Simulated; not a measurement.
ZnF2:
```
CELL_PARAMETERS angstrom
      4.80081     0.00000     0.00000
      0.00000     4.80081     0.00000
      0.00000     0.00000     3.17521
ATOMIC_POSITIONS crystal
  Zn 0.00000 0.00000 0.00000
  Zn 0.50000 0.50000 0.50000
  F  0.30437 0.30437 0.00000
  F  0.19563 0.80437 0.50000
  F  0.69563 0.69563 0.00000
  F  0.80437 0.19563 0.50000
```

Cartesian axes are those of the cell as given.

Give the high-frequency dielectric tensor and the Born effective charge tensors of the independent atoms from DFPT, PBE in a plane-wave PAW code.


ε∞:
```
2.53  0.00  0.00
0.00  2.53  0.00
0.00  0.00  2.64
```
Z* of atom 1 (Zn), rows: field, columns: displacement, in e:
```
2.26  0.17  0.00
0.17  2.26  0.00
0.00  0.00  2.45
```
Z* of atom 3 (F), rows: field, columns: displacement, in e:
```
-1.13  -0.43   0.00
-0.43  -1.13   0.00
 0.00   0.00  -1.23
```

Static charges for comparison (Bader): Zn1 +1.48, F3 -0.74 e. Born charges measure polarisation by displacement and can exceed these by far.

Space group P4_2/mnm (rutile). The cell was relaxed with PBE under the symmetry of its start.

Potentials: the later of the program's two PAW sets.
